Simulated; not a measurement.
Energy landscape of Nb

33 relaxations of Nb ended in 11 distinct structures. Method: PBEsol (plane waves to 420 eV, PAW, scalar-relativistic).

| # | space group | Pearson | type | E − E(lowest) (eV/atom) | V (Å³/atom) | coordination | runs ending here |
|---|---|---|---|---|---|---|---|
| 1 | Im-3m | cI2 | bcc (W type) | 0.00 | 17.50 | Nb 8 (cubic)+6 | 18 |
| 2 | Pm-3n | cP8 | – | 0.12 | 17.95 | – | 1 |
| 3 | P6/mmm | hP4 | – | 0.27 | 18.02 | – | 1 |
| 4 | P6₃/mmc | hP2 | hcp (Mg type) | 0.31 | 18.03 | Nb 6+6 | 4 |
| 5 | R-3m | hR1 | – | 0.32 | 18.07 | – | 1 |
| 6 | Fm-3m | cF4 | fcc (Cu type) | 0.35 | 18.13 | Nb 12 (cuboctahedral) | 1 |
| 7 | Fmmm | oF8 | – | 0.36 | 18.24 | – | 2 |
| 8 | I4₁/amd | tI4 | AFLOW prototype A_tI4_141_a (A5, as in Sn) | 0.62 | 18.46 | – | 1 |
| 9 | Pm-3m | cP1 | simple cubic type | 1.02 | 19.36 | Nb 6 (octahedral) | 1 |
| 10 | P6₃/mmc | hP4 | – | 1.41 | 20.85 | – | 1 |
| 11 | Fd-3m | cF8 | diamond type | 2.64 | 24.46 | Nb 4 (tetrahedral) | 2 |

Coordination numbers (neighbours up to the widest gap in distance over summed covalent radii, below 1.35; n+m marks a second, longer set). All are gapless at this level. Im-3m, cI2, bcc (W type) is the lowest among the structures calculated here.

```cif
data_Nb2
_chemical_formula_sum 'Nb2'
_space_group_name_H-M_alt 'Im-3m'
_space_group_IT_number 229
_space_group_name_Hall '-I 4 2 3'
_cell_length_a 3.27120
_cell_length_b 3.27120
_cell_length_c 3.27120
_cell_angle_alpha 90.000
_cell_angle_beta 90.000
_cell_angle_gamma 90.000
loop_
_atom_site_label
_atom_site_type_symbol
_atom_site_symmetry_multiplicity
_atom_site_Wyckoff_symbol
_atom_site_fract_x
_atom_site_fract_y
_atom_site_fract_z
_atom_site_occupancy
Nb1 Nb 2 a 0.00000 0.00000 0.00000 1
```
(The calculation used a cell of 1 atom; values per cell refer to that cell.)

Probably no minimum, since a slightly shaken restart fell lower: P6/mmm, hP4 (by 0.27 eV/atom, to Im-3m); P6₃/mmc, hP2, hcp (Mg type) (by 0.31 eV/atom, to Im-3m); Fmmm, oF8 (by 0.36 eV/atom, to Im-3m). Each run could gain symmetry but not lose that of its start, so entries can be saddle points. From databases, or of a type measured for this composition: Im-3m, cI2, bcc (W type); Fm-3m, cF4, fcc (Cu type); the others are generated cells (placed on structure types, drawn at random, substituted or restacked) that were not matched to a known phase here. Energies are at zero temperature and pressure, without zero-point motion. The runs use different k-meshes, so differences are rounded accordingly. No spin polarisation in the result.
